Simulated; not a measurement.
## How far is this Co₂Si from the hull?

Method: DFT PBE, scalar-relativistic, plane waves, PAW. All cells share a 420 eV cutoff and Γ-centred k meshes spaced at most about 0.3 Å⁻¹ (about 0.25 or finer for metals, 2π included). Spin is collinear.

Energies over the elements count from the elements' standard structures at the same level, with no fitted energy shifts.

All energies are static (0 K, no zero-point motion). Another magnetic order may lie lower.

The competitors are the elements and 5 reference phases of this chemical system (from databases or known types: Co2Si, Co3Si, CoSi, CoSi2, CoSi3), relaxed at the same level; other known phases may be missing.

The candidate was reached from: random cell.

Space group P4/mmm (No. 123). a = 3.792 Å, b = 3.792 Å, c = 2.612 Å, α = 90.00°, β = 90.00°, γ = 90.00°
| atom | site | symmetry | x | y | z |
| --- | --- | --- | --- | --- | --- |
| Si | 1c | 4/mmm | 0.5000 | 0.5000 | 0.0000 |
| Co | 2e | mmm. | 0.5000 | 0.0000 | 0.5000 |

Question: Where does it stand against these competitors?

Answer: Not the lowest form: another structure of the same formula lies lower. Its formation energy is -0.009 eV/atom. The lowest competing phase at this composition is this:

| phase | space group | source | share of atoms | ΔE_f (eV/atom) |
| --- | --- | --- | --- | --- |
| Co2Si | Pnma (No. 62) | Materials Project | 1.0000 | -0.445 |

The candidate lies 0.44 eV/atom above this phase. The candidate matches no cell in the subsets of the Crystallography Open Database and the Materials Project at hand. A phase this far over the hull is unlikely to be made. It carries parallel moments up to 0.7 μB.
